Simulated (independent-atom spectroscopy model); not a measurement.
Angle-resolved photoemission from 0.97 nm SrTiO₃ on InP

Calculated: angle-resolved photoelectron peak ratio of a uniform film on a substrate, with effective attenuation lengths from TPP-2M inelastic mean free paths (nominal band gaps) corrected for elastic scattering by the single-scattering albedo, Dirac-Hartree-Slater cross sections, magic-angle geometry in the dipole approximation. Angles are from the surface normal. Film SrTiO₃ (4.59 g/cm³) on InP (4.81 g/cm³), photon energy 5414.7 eV, peaks Ti 1s (film) and In 2p3/2 (substrate).

Attenuation lengths: 0.898 nm for the film peak in the film, 2.70 nm for the substrate peak in the film and 2.98 nm in the substrate.

The ratio is R = R∞·[1 − exp(−d/(L_f cos θ))]/exp(−d/(L_s cos θ)), with L_f and L_s the first two lengths and R∞ = 0.1760 the ratio of the bulk signals, which holds the third.

| emission angle (°) | film/substrate ratio |
| --- | --- |
| 0 | 0.166 |
| 10 | 0.169 |
| 20 | 0.176 |
| 30 | 0.190 |
| 40 | 0.213 |
| 45 | 0.229 |
| 50 | 0.251 |
| 55 | 0.279 |
